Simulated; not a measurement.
Rb2H4Pd: a ladder of calculations

Cell of run 1: a COD entry, taken as it stands.

Space group P4_2/mnm (No. 136); a = 5.8270, c = 8.4950 Å.

```
site  Wyckoff  site symmetry       x       y       z
  Rb       4d           -4..  0.0000  0.5000  0.2500
  H5       4f           m.2m  0.2023  0.2023  0.0000
  H9       4e           2.mm  0.0000  0.0000  0.1971
  Pd       2a           m.mm  0.0000  0.0000  0.0000
```

One atom of each set is listed.

Relaxed positions (PBE, cell held):

Rb (0.0000, 0.5000, 0.2500)
H5 (0.2010, 0.2010, 0.0000)
H9 (0.0000, 0.0000, 0.1948)
Pd (0.0000, 0.0000, 0.0000)

All runs are DFT with the program (plane waves and PAW, scalar-relativistic unless spin–orbit coupling is named, Γ-centred meshes, Fermi–Dirac smearing where given) in this cell.

Run 1: PBE, atoms as given; 420 eV, 5×5×4 k-points, smearing 0.05 eV.
Run 2: PBE, atoms relaxed; 420 eV, 5×5×4 k-points, smearing 0.05 eV.
Run 3: r2SCAN, at the relaxed atoms; 500 eV, 5×5×4 k-points, smearing 0.05 eV.

Task: What does each run give, and what moves the gradients most?

Result: 

```csv
run,Rb V_zz (η),H5 V_zz (η),H9 V_zz (η),Pd V_zz (η)
1,1.96 (0.00),0.90 (0.06),0.86 (0.06),18.70 (0.03)
2,1.91 (0.00),0.94 (0.06),0.95 (0.06),20.1 (0.02)
3,1.97 (0.00),0.93 (0.06),0.94 (0.06),21.5 (0.02)
```

V_zz in 10²¹ V/m². Against run 1, the gradient tensors on these sites move by at most 1.41 in run 2 (Pd), 2.81 in run 3 (Pd). Taken one at a time, the positions of the atoms (as given or relaxed) move the tensors on these sites by up to 1.41 (largest principal value of the change, on Pd), the functional (r2SCAN with its higher cutoff) by 1.40 (Pd).

Without spin–orbit coupling (the program notes it for Pd and Rb) the gradients can shift by some per cent, and by up to a factor of two, as the program warns. With these PAW files V_zz is typically within 2 to 3 % of all-electron values, but misses above 10 % occur on Pd.

Timing: 3 timed runs behind this (inputs of 14 atoms) took 21 to 51 s of wall time each, on one thread of Arm Neoverse V1. Launch command: `dft run input.yaml --threads 1 --pin off --max-ram 2560MiB --backend cpu --events-out ev --progress --plain --runs-dir out`. The hosts were shared with other jobs. The program was a development build.
